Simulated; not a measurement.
Given:

Ti3InN:
```cif
data_InNTi3
_chemical_formula_sum 'Ti3 In1 N1'
_space_group_name_H-M_alt 'Pm-3m'
_space_group_IT_number 221
_space_group_name_Hall '-P 4 2 3'
_cell_length_a 4.14924
_cell_length_b 4.14924
_cell_length_c 4.14924
_cell_angle_alpha 90.000
_cell_angle_beta 90.000
_cell_angle_gamma 90.000
loop_
_atom_site_label
_atom_site_type_symbol
_atom_site_symmetry_multiplicity
_atom_site_Wyckoff_symbol
_atom_site_fract_x
_atom_site_fract_y
_atom_site_fract_z
_atom_site_occupancy
Ti1 Ti 3 c 0.00000 0.50000 0.50000 1
In1 In 1 a 0.00000 0.00000 0.00000 1
N1 N 1 b 0.50000 0.50000 0.50000 1
```

This is the PBEsol-relaxed structure.

Q: All from plane-wave PAW PBEsol, unless another level is named. Estimate the electronic character.

A: metallic (no gap).

Q: And the density of states at the Fermi level?

A: 0.76 states/eV per atom (mean over ±0.08 eV).

Q: And the formation energy from the elements (no fitted shifts)?

A: -0.98 eV/atom.

Q: And the gap with spin–orbit coupling?

A: none (metallic).

The workflow started from a Materials Project entry (that database holds measured and hypothetical structures alike); the Crystallography Open Database copy checked does not list it. Its standing as an ambient phase is unchecked. Symmetry was held in the PBEsol relaxation; of distortions, only those at the zone centre were tested. No spin polarisation was allowed. The references are the lowest solids computed at this level, not always the standard phases (solids in place of the gases). Scalar-relativistic: spin–orbit coupling is off unless named, which matters more the heavier the elements.

Potentials: the later of the program's two PAW sets.
